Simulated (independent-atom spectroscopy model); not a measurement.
Calculated thin-foil intensities (RBEB ionisation, xraylib yields and rates) for an ideal detector. Only a fixed set of main lines is modelled (Kα, Kβ; from Sc Lℓ, Lη, Lα, Lβ1-4,6,15, Lγ1-3; from Gd Mα and Mβ, which are rough), and Siegbahn partners within 80 eV are merged at their weighted mean. Lines under 0.5 % are left out. Conditions: 120 keV beam, spectrum up to 20 keV.

Problem. Every element of the compound shows at least one peak. Which elements are present, and in what ratio?

```
energy (keV)  relative intensity
       1.686                 3.9
       1.762                 1.5
       1.922               100.0
       1.996                42.6
       2.035                0.61
       2.050                75.4
       2.068                 6.3
       2.078                0.51
       2.127                35.1
       2.347                0.87
       8.266                 2.2
       9.362                 4.5
       9.443                39.3
      10.840                0.53
      10.854                 2.0
      11.071                15.8
      11.235                 2.4
      11.248                 8.1
      12.942                 3.1
      13.273                0.51
      13.361                0.64
      14.933                47.8
      16.734                 7.7
      17.013                 1.1
```

In this model the signal per atom, relative to the largest, is 0.663 for the peak at 1.922, 1.00 for the peak at 2.050.

Solution. Y₂Pt. Assignments: 1.686 Y Lℓ, 1.762 Y Lη, 1.922 Y Lα1,2, 1.996 Y Lβ1, 2.035 Y Lβ6, 2.050 Pt Mα1,2, 2.068 Y Lβ3,4, 2.078 Y Lβ2,15, 2.127 Pt Mβ, 2.347 Y Lγ2,3, 8.266 Pt Lℓ, 9.362 Pt Lα2, 9.443 Pt Lα1, 10.840 Pt Lβ6, 10.854 Pt Lβ4, 11.071 Pt Lβ1, 11.235 Pt Lβ3, 11.248 Pt Lβ2,15, 12.942 Pt Lγ1, 13.273 Pt Lγ2, 13.361 Pt Lγ3, 14.933 Y Kα1,2, 16.734 Y Kβ1,3, 17.013 Y Kβ2. Intensity over signal per atom gives Y 100.0/0.663 ≈ 150, Pt 75.4/1.00 ≈ 75, in the ratio 2 : 1.
